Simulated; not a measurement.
# Polymorphs and borrowed structures of SO₂

SO₂ was placed in 9 structures, taken from a database of computed structures, borrowed from other compounds or built from prototypes, and relaxed with PBEsol and then r2SCAN+rVV10, symmetry kept. Energies are static, from a final single point; gaps are the least over its mesh and special points. Computed values for non-magnetic cells; some structures come from databases, others from prototypes and may be hypothetical.

| start | ends in | volume (Å³/atom) | energy, r2SCAN+rVV10 (meV/atom) | gap, r2SCAN+rVV10 (eV) | shaken (PBEsol) |
| --- | --- | --- | --- | --- | --- |
| PbI2 type (No. 166) | R-3m | 11.22 | 1313 | metal | not tested |
| CaF2 type (No. 225) | Fm-3m | 9.60 | 1663 | 0.06 | falls 1281 meV |
| database cell Aea2 (6 atoms) | Aea2 | 16.92 | 0 | 2.80 | returns (6 atoms) |
| SnS2 type (No. 186) | P6_3mc | 11.25 | 1314 | metal | falls 1046 meV |
| ZrS2 type (No. 164) | P-3m1 | 11.26 | 1315 | metal | not tested |
| TiS2 type (No. 12) | C2/m | 15.93 | 326 | 2.63 | falls 244 meV |
| MgF2 type (No. 58) | P4_2/mnm | 10.21 | 1168 | metal | falls 963 meV |
| MoS2 type (No. 187) | P-6m2 | 12.57 | 1736 | 1.29 | not tested |
| MgH2 type (No. 136) | P4_2/mnm | 10.22 | 1167 | metal | falls 962 meV |

Energies count from the lowest cell; the last column tells what a randomly displaced small cell does when relaxed without symmetry, which tests only the distortions that fit it.

Of the symmetric cells the lowest is the one started from database cell Aea2 (6 atoms), which ends in Aea2 (No. 41), 326 meV an atom below the next (TiS2 type (No. 12)). With PBEsol some shaken cells land within 15 meV an atom of the lowest symmetric one. Other structures, not tried here, could lie lower.

The start from MgF2 type (No. 58) relaxes into the same structure as MgH2 type (No. 136). The falls are PBEsol's, in meV an atom on the shaken cell's own mesh; a cell that falls isn't a minimum, and its place in the table may change once it distorts.

The cells in order of energy (the first three):
- database cell Aea2 (6 atoms): Aea2, 16.92 Å³ an atom. S is surrounded by 2 O at 1.44 Å; O is surrounded by 1 S at 1.44 Å.
- TiS2 type (No. 12): C2/m, 15.93 Å³ an atom. S has 3 O at 1.44–1.73 Å; O has 2 S at 1.73 Å; O has 1 S at 1.44 Å.
- MgH2 type (No. 136): P4_2/mnm, 10.22 Å³ an atom. Around S lie 6 O at 1.94–1.97 Å; around O lie 3 S at 1.94–1.97 Å.

The lowest symmetric cell:
```
S O
1.0
     5.85625    0.00000    0.00000
     0.00000    2.89414    2.99468
     0.00000   -2.89414    2.99468
S O
2 4
Direct
  0.50000 0.49387 0.49387
  0.00000 0.99387 0.99387
  0.35614 0.77501 0.46711
  0.64386 0.46711 0.77501
  0.85614 0.96711 0.27501
  0.14386 0.27501 0.96711
```

Wall-clock times with 3 to 6 atoms in the input: r2SCAN+rVV10 single point (9 runs), 1.8 to 65 s each; r2SCAN+rVV10 relaxation (9 runs), 4.8 s to 12 min each; PBEsol relaxation (15 runs), 3.6 s to 18 min each. They ran on 2 threads of various Arm Neoverse and Intel Xeon processors. Launch command: `dft run input.yaml --threads 2 --pin off --max-ram 2211MiB --backend cpu --events-out ev --progress --plain --runs-dir out`. Each time covers all that its run computed. The hosts were shared, so the times are rough. The program was a development build.
